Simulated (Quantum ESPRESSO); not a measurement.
Quadrupole interaction in KCaCl3

```
CELL_PARAMETERS angstrom
      3.61712     2.08835     6.85486
     -3.61712     2.08835     6.85486
      0.00000    -4.17669     6.85486
ATOMIC_POSITIONS crystal
  K  0.14235 0.14235 0.14235
  K  0.85765 0.85765 0.85765
  Ca 0.34104 0.34104 0.34104
  Ca 0.65896 0.65896 0.65896
  Cl 0.29637 0.93946 0.53574
  Cl 0.70363 0.06054 0.46426
  Cl 0.53574 0.29637 0.93946
  Cl 0.46426 0.70363 0.06054
  Cl 0.93946 0.53574 0.29637
  Cl 0.06054 0.46426 0.70363
```
The geometry is a computed Materials Project entry, not a measured one. It is KCaCl3 in R-3; whether this form has been observed was not checked. Stability against distortions was not tested.

Convention: |Vzz| is the largest principal value, η_Q = (Vxx − Vyy)/Vzz, |C_Q| = |eQVzz/h|. Cores are frozen. Against all-electron runs on small test molecules, this scheme's |Vzz| missed by −3 to −9 % on Cl. Static lattice: thermal averaging is not included.

Quadrupole moments taken as inputs (sizes, barn, from the tables of PySCF and pymatgen): ³⁹K 0.0585, ⁴³Ca 0.0408, ³⁵Cl 0.0817.

Problem. What do the calculations give at each independent site (field gradients by PBE PAW (JTH datasets; density from pw.x of a modified build of Quantum ESPRESSO, gradients reconstructed from it by a script), 25 Ha, k-mesh 4×4×4 through Γ)?

Solution. 
```tsv
site	site symmetry	Vzz (a.u.)	η_Q	∣C_Q∣ (MHz)
K (atoms 1, 2)	3	under 0.02	–	under 0.27 (³⁹K)
Ca (atoms 3, 4)	3	under 0.02	–	under 0.19 (⁴³Ca)
Cl (atoms 5, 6, 7, 8, 9, 10)	1	-0.267	0.43	5.13 (³⁵Cl)
```
